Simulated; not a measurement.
Input:

SiO2:
```cif
data_O6Si3
_chemical_formula_sum 'Si3 O6'
_space_group_name_H-M_alt 'P6222'
_space_group_IT_number 180
_space_group_name_Hall 'P 62 2 (0 0 4)'
_cell_length_a 5.10538
_cell_length_b 5.10538
_cell_length_c 5.58503
_cell_angle_alpha 90.000
_cell_angle_beta 90.000
_cell_angle_gamma 120.000
loop_
_atom_site_label
_atom_site_type_symbol
_atom_site_symmetry_multiplicity
_atom_site_Wyckoff_symbol
_atom_site_fract_x
_atom_site_fract_y
_atom_site_fract_z
_atom_site_occupancy
Si1 Si 3 c 0.50000 0.00000 0.00000 1
O1 O 6 j 0.41604 0.20802 0.16667 1
```

This is the PBE-relaxed structure.

All from plane-wave PAW PBE, unless another level is named. Estimate the hole effective mass.

2.3, 3.3, 3.3 mₑ (principal values).

Give the band gap.

5.54 eV (indirect).

Predict the weight of the conduction-edge state by species (Voronoi cells).

O 77 %, Si 23 %.

Space group P6_222. This is a known high-temperature phase of the composition, computed here at zero pressure and temperature. The cell was relaxed with PBE under the symmetry of its start; whether a distortion lowers the energy is not shown.

Potentials: the later of the program's two PAW sets.
